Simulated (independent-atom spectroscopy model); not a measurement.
SmMgTl: ion backscattering

Material: SmMgTl, density 8.096 g/cm³ (from a cell in the Crystallography Open Database). Simulated ion backscattering from a thin film (Rutherford cross sections with L'Ecuyer screening, mean atomic weights, no energy loss or resonances); ideal resolution, and atoms about as light as the ion give no peak.

Input settings:

```yaml
task: "rbs"
elements: ["Sm", "Mg", "Tl"]
counts: [1, 1, 1]
density: 8.096   # g/cm^3
ion: "H"
ion_energy: 0.1   # MeV
scattering_angle: 170   # deg
```

Conditions: 0.1 MeV ¹H ions, scattering angle 170°.

| energy (keV) | assignment | relative intensity | kinematic factor | cross section (b/sr) |
| --- | --- | --- | --- | --- |
| 84.8 | Mg | 2.6 | 0.8482 | 18.6 |
| 97.4 | Sm | 62.2 | 0.9738 | 445 |
| 98.1 | Tl | 100.0 | 0.9806 | 714 |

Task: How do the shares of the listed intensity compare with the atomic fractions?

Result: Tl: 60.7 % of the intensity, 33.3 % of the atoms; Sm: 37.8 % of the intensity, 33.3 % of the atoms; Mg: 1.6 % of the intensity, 33.3 % of the atoms. The Rutherford cross section grows roughly as Z².
